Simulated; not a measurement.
**Kick test of a cell of Rb2Pd**

The structure comes from a generated guess, relaxed at this level; another structure or a mixture of phases may lie lower.

Method: DFT PBE, scalar-relativistic, plane waves, PAW. Settings: cutoff 420 eV, Γ-centred mesh 6×6×4 on the computed 6-atom cell, Gaussian smearing of 0.02 eV; no spin polarisation.

The cell below (6 atoms, space group P6_3/mmc (No. 194)) is relaxed within its symmetry.

```xyz
6
Lattice="5.8156 0.0000 0.0000 -2.9078 5.0364 0.0000 0.0000 0.0000 8.1940" Properties=species:S:1:pos:R:3 pbc="T T T"
Rb    2.9078    1.6788    6.1455
Rb    0.0000    3.3576    2.0485
Rb    0.0000    0.0000    4.0970
Rb    0.0000    0.0000    0.0000
Pd    0.0000    3.3576    6.1455
Pd    2.9078    1.6788    2.0485
```

For the test a repeat of it with 12 atoms (edges 5.82, 8.19, 10.07 Å) was strained at random (σ = 1.5 % a component), the atoms were moved at random (σ = 0.10 Å), and all was relaxed again on a coarse 2×2×2 mesh (in the run’s order of axes) with 0.10 eV smearing, with no symmetry imposed.

Problem. Does it come back?

Solution. It doesn't return. The energy falls by 32 meV/atom on that mesh, the volume changes by 5.6 %, and the end has space group Pnma (No. 62) at a loose tolerance. Relaxed again on a 4×6×4 mesh with 0.02 eV smearing, the new structure lies 37 meV/atom below the first (mesh in the axes of the run's cell; the cell below is made exact in the group named). Space group Pnma (No. 62), orthorhombic, a = 8.896 Å, b = 5.417 Å, c = 10.482 Å. Rb on its first site is surrounded by 4 Pd at 3.43–3.54 Å and 8 Rb at 4.10–4.39 Å; Rb on its second site is surrounded by 3 Pd at 3.60–3.70 Å, 2 Pd at 4.08 Å, 8 Rb at 4.10–4.49 Å and 2 Rb at 4.76 Å; Pd is surrounded by 7 Rb at 3.43–3.70 Å and 2 Rb at 4.08 Å.

```yaml
crystal:
  lattice:
    - [8.89580, 0.00000, 0.00000]
    - [0.00000, 5.41651, 0.00000]
    - [0.00000, 0.00000, 10.48240]
  atoms:
    - { symbol: Rb, position: [0.14890, 0.25000, 0.57416] }
    - { symbol: Rb, position: [0.35110, 0.75000, 0.07416] }
    - { symbol: Rb, position: [0.85110, 0.75000, 0.42584] }
    - { symbol: Rb, position: [0.64890, 0.25000, 0.92584] }
    - { symbol: Rb, position: [0.97854, 0.75000, 0.83034] }
    - { symbol: Rb, position: [0.02146, 0.25000, 0.16966] }
    - { symbol: Rb, position: [0.47854, 0.75000, 0.66966] }
    - { symbol: Rb, position: [0.52146, 0.25000, 0.33034] }
    - { symbol: Pd, position: [0.24665, 0.75000, 0.38870] }
    - { symbol: Pd, position: [0.25335, 0.25000, 0.88870] }
    - { symbol: Pd, position: [0.75335, 0.25000, 0.61130] }
    - { symbol: Pd, position: [0.74665, 0.75000, 0.11130] }
```

Wall time of the runs, where recorded: PBE single point (12 atoms), 5 s; PBE cell relaxation (3 runs, 6 to 12 atoms), 16 s to 2.9 min each. They ran on one thread of AMD EPYC 9R45 (Zen 5). Launch command: `dft run input.yaml --threads 1 --pin off --max-ram 2560MiB --backend cpu --events-out ev --progress --plain --runs-dir out`. This isn't a like-for-like benchmark. The hosts were shared, and the program was a development build.
